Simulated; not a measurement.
TeO₂:
```yaml
crystal:
  lattice:
    - [4.43466, 0.00000, 0.00000]
    - [0.00000, 4.88374, 0.00000]
    - [0.00000, 0.00000, 8.78037]
  atoms:
    - { symbol: Te, position: [0.38149, 0.03230, 0.60247] }
    - { symbol: Te, position: [0.11851, 0.96770, 0.10247] }
    - { symbol: Te, position: [0.88149, 0.46770, 0.39753] }
    - { symbol: Te, position: [0.61851, 0.53230, 0.89753] }
    - { symbol: O, position: [0.77396, 0.14323, 0.53988] }
    - { symbol: O, position: [0.72604, 0.85677, 0.03988] }
    - { symbol: O, position: [0.27396, 0.35677, 0.46012] }
    - { symbol: O, position: [0.22604, 0.64323, 0.96012] }
    - { symbol: O, position: [0.17070, 0.75334, 0.27512] }
    - { symbol: O, position: [0.32930, 0.24666, 0.77512] }
    - { symbol: O, position: [0.67070, 0.74666, 0.72488] }
    - { symbol: O, position: [0.82930, 0.25334, 0.22488] }
```

Relaxed with r²SCAN. Special points in fractions of this cell's reciprocal vectors: Γ (0.000, 0.000, 0.000); X (0.500, 0.000, 0.000); S (0.500, 0.500, 0.000); Y (0.000, 0.500, 0.000); Z (0.000, 0.000, 0.500); U (0.500, 0.000, 0.500); R (0.500, 0.500, 0.500); T (0.000, 0.500, 0.500).

Q: List the band energies nearest the valence-band maximum at these points for the unnamed program at the r²SCAN level (PAW).

A: In eV from the valence-band maximum; about four levels below and three above (degenerate sets whole), none deeper than 8.9 eV; points with the same levels are listed once.

```csv
k,below,above
Γ,-1.17 -1.13 -0.48 -0.01,4.30 4.50 4.83
X,-0.79 -0.79 -0.37 -0.37,4.01 4.01 5.24 5.24
S,-0.62 -0.62 -0.58 -0.58,3.97 3.97 4.34 4.34
Y,-1.02 -1.02 -0.41 -0.41,4.22 4.22 4.97 4.97
Z,-0.80 -0.80 -0.19 -0.19,3.84 3.84 5.19 5.19
U,-0.86 -0.86 -0.44 -0.44,4.26 4.26 4.27 4.27
R,-0.60 -0.60 -0.60 -0.60,4.29 4.29 4.29 4.29
T,-1.10 -1.10 -0.53 -0.53,4.34 4.34 4.99 4.99
```

Space group P2_12_12_1. The workflow started from a Materials Project entry (that database holds measured and hypothetical structures alike); the Crystallography Open Database files this formula in space group No. 19, but the cells were not matched. Its standing as an ambient phase is unchecked. Symmetry was held in the r²SCAN relaxation; whether a distortion lowers the energy is not shown. Spin–orbit coupling is left out wherever it is not named.

Potentials: the earlier of the program's two PAW sets.
